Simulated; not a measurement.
**Notes on Pa**

```
Pa
1.0
     0.00000    2.31219    2.31219
     2.31219    0.00000    2.31219
     2.31219    2.31219    0.00000
Pa
1
Direct
  0.00000 0.00000 0.00000
```

Method: r2SCAN, no spin polarisation; PAW, plane waves to 500 eV, 12×12×12 Γ-centred mesh, fermi-dirac occupations (width 0.0169 eV), atoms fixed.

(1) Describe some of the short contacts.

(2) What happens at the Fermi level?

(3) What does the stress say?

Origin: a known structure type with other elements, at an estimated volume, so it need not be a known compound. Caveats: many states at the Fermi level without spin polarisation, so a magnetic state may lie lower.

Answers

(1) Pa–Pa at 3.27 Å: least valence density 0.22 e/Å³ and ELF 0.14 there. These are pseudo-fields; inside the PAW spheres they differ from the all-electron ones.

(2) It is a metal, with about 1.6 states/eV a cell as the mean within 0.25 eV of the Fermi level, mostly Pa f (74 %) and Pa d (18 %).

(3) The pressure is 1.8 GPa (compression positive), so with the atoms held at these fractions the cell would first expand.

Timing: the run behind this took 7.2 s of wall time on one thread (processor not recorded). The program was a development build.
